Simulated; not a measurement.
# Acoustic Bragg mirrors: impedance contrast

Candidates compared on computed values. An acoustic mirror alternates quarter-wave layers of high and low impedance; the larger the ratio, the fewer layers.

The yardstick is bcc W. Each row is paired with the reference. Frequency 3.5 GHz, 2 pairs, polycrystalline averages.

Computed with a plane-wave PAW program. density: PBE, relaxed cell; longitudinal speed: PBE, elastic tensor, Hill average.

Definitions used: Z = ρ v_l; layer = v_l/4f; ratio = larger Z over smaller Z; isolation ≈ 20 × 2 × log₁₀(ratio), up to a constant set by the substrate.

| crystal | density (g/cm³) | v_l (km/s) | impedance (MRayl) | quarter wave (nm) | impedance ratio | isolation (dB) |
|---|---|---|---|---|---|---|
| CaO (rock salt) | 3.30 | 7.87 | 25.97 | 562 | 3.745 | 23 |
| PbSe (rock salt) | 7.91 | 3.24 | 25.63 | 231 | 3.794 | 23 |
| TiSi2 (Cmcm) | 4.01 | 8.21 | 32.92 | 586 | 2.954 | 19 |
| FePt (P4/mmm) | 14.87 | 4.67 | 69.44 | 334 | 1.400 | 6 |
| AuCu3 (Cu3Au type) | 11.91 | 4.14 | 49.31 | 296 | 1.972 | 12 |
| AgBr (rock salt) | 6.26 | 2.83 | 17.72 | 202 | 5.488 | 30 |
| bcc W, reference | 18.92 | 5.14 | 97.25 | 367 | 1.000 | 0 |
| 4H-GaN | 5.91 | 7.24 | 42.79 | 517 | 2.273 | 14 |
| HfN (rock salt) | 13.59 | 5.87 | 79.77 | 419 | 1.219 | 3 |
| CdO (rock salt) | 7.87 | 4.85 | 38.17 | 346 | 2.548 | 16 |
| PbTe (rock salt) | 7.85 | 3.00 | 23.55 | 214 | 4.130 | 25 |

Started from generated or typed cells, with no claim that the phase is known: 4H-GaN. Runs started from generated or typed cells of the structure named: bcc W; CdO. Of the phases: C49 TiSi2 is the metastable form in films. Magnetic states: FePt ferromagnetic, the lowest of the collinear orders tried. Spin–orbit coupling is left out unless named.

For CdO, step by step:

1. Z = 7.87 × 4.85 = 38.17 MRayl
2. quarter wave: 4.85 km/s/(4 × 3.5 GHz) = 346 nm
3. impedance ratio: larger of 38.17/97.25 and its inverse = 2.548
4. isolation: 20 × 2 × log₁₀(2.548) = 16 dB

Arithmetic for bcc W:

- Z = 18.92 × 5.14 = 97.25 MRayl
- quarter wave: 5.14 km/s/(4 × 3.5 GHz) = 367 nm

Ranking by impedance ratio, highest first: AgBr (5.488 ± 0.35), PbTe (4.130 ± 0.26) ≈ PbSe (3.794 ± 0.24) ≈ CaO (3.745 ± 0.24), TiSi2 (2.954 ± 0.19), CdO (2.548 ± 0.16), 4H-GaN (2.273 ± 0.15), AuCu3 (1.972 ± 0.13), FePt (1.400 ± 0.090), HfN (1.219 ± 0.078). The ± follows from allowances picked for this note (density 4 %, longitudinal speed 5 %), carried to first order and added in quadrature, each row's own inputs moving alone; ≈ joins neighbours closer than their two ± added in quadrature. At the edge of that rule, so that a last digit could turn the call: PbSe and PbTe.

Sputtered films are textured or amorphous and softer than these crystals; shear waves need a mirror of their own. Where several phases of a formula are at hand, those over 0.1 eV/atom above the lowest were not drawn (by r²SCAN where it compared them, else by the largest value; a layered or molecular lowest phase counts only with a dispersion term); other phases could lie lower still. Rows are a sample by related chemistry or structure, familiar materials first, kept where one row at least reaches a ratio of 2.5. Limits of the draw: impedance over 8 MRayl; for moduli and speeds, an anisotropy index under 2.5, no layered crystals; no unfamiliar magnets, and cubic perovskites only if shown or known to be stable. As a rule kept out of such tables: 4f compounds, open-shell compounds run without a Hubbard term, cells found unstable in the tests at hand, cells close to a higher symmetry, and runs set to a pressure or over 12 % in volume from the crystal's fullest run.
